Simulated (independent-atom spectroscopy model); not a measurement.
Simulated ion backscattering from a thin film (Rutherford cross sections with L'Ecuyer screening, mean atomic weights, no energy loss or resonances); ideal resolution, and atoms about as light as the ion give no peak. Conditions: 2 MeV ⁷Li ions, scattering angle 165°.

Question: Which composition gives this spectrum?

```csv
energy (keV),relative intensity
314,3.7
1529,58.2
1644,100.0
```

In this model the signal per atom, relative to the largest, is 0.0124 for the peak at 314, 0.582 for the peak at 1529, 1.00 for the peak at 1644.

A. Pr₂RhO
B. PrRhO₃
C. Pr₂Rh₃O₃
D. Pr₂RhO₂

Answer: B. Assignments: 314 O, 1529 Rh, 1644 Pr. Intensity over signal per atom gives O 3.7/0.0124 ≈ 300, Rh 58.2/0.582 ≈ 100, Pr 100.0/1.00 ≈ 100, in the ratio 3 : 1 : 1.
